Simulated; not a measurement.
In plane-wave PAW PBE, Ga in the orthorhombic phase (Cmcm; Ga on 8g) relaxes to a = 7.784 Å, b = 4.680 Å, c = 4.660 Å.

Electronic character: metallic (no gap).

The first step of the workflow began from a Materials Project structure, measured or hypothetical; the Crystallography Open Database files this formula in space group No. 63, but the cells were not matched. It is not the phase usual at ambient conditions (space group No. 64). The cell was relaxed with PBE under the symmetry of its start; its stability against distortions is not shown here. Axis ratios of metals converge slowly with the k-mesh, so a and c are less sure than the volume. Spin–orbit coupling is left out wherever it is not named.

Potentials: the later of the program's two PAW sets.
